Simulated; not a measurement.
Here is the system:

Ta$_{5}$Si$_{3}$:
```cif
data_Si12Ta20
_chemical_formula_sum 'Ta20 Si12'
_space_group_name_H-M_alt 'I4/mcm'
_space_group_IT_number 140
_space_group_name_Hall '-I 4 2c'
_cell_length_a 6.55642
_cell_length_b 6.55642
_cell_length_c 11.93128
_cell_angle_alpha 90.000
_cell_angle_beta 90.000
_cell_angle_gamma 90.000
loop_
_atom_site_label
_atom_site_type_symbol
_atom_site_symmetry_multiplicity
_atom_site_Wyckoff_symbol
_atom_site_fract_x
_atom_site_fract_y
_atom_site_fract_z
_atom_site_occupancy
Ta1 Ta 16 l 0.33532 0.16468 0.15020 1
Ta2 Ta 4 c 0.00000 0.00000 0.00000 1
Si1 Si 8 h 0.13018 0.36982 0.00000 1
Si2 Si 4 a 0.00000 0.00000 0.25000 1
```
(The calculation used a cell of 16 atoms; values per cell refer to that cell.)

This is the PBE-relaxed structure.

Task: All from PBE (plane waves, PAW), unless another level is named. Give the electronic character.

Result: metallic (no gap).

Task: What about the formation energy from the elements (no fitted shifts)?

Result: -60 kJ/mol of atoms.

Task: Give the density of states at the Fermi level.

Result: 0.36 states/eV per atom (mean over ±0.08 eV).

The first step of the workflow began from a Materials Project structure, measured or hypothetical; the Crystallography Open Database files this formula in space group No. 140, but the cells were not matched. Whether it is the stable phase at ambient conditions was not checked. The cell was relaxed with PBE under the symmetry of its start; its stability against distortions is not shown here. No spin polarisation was allowed. The references are the lowest solids computed at this level, not always the standard phases. Spin–orbit coupling is left out wherever it is not named.

Potentials: the later of the program's two PAW sets.
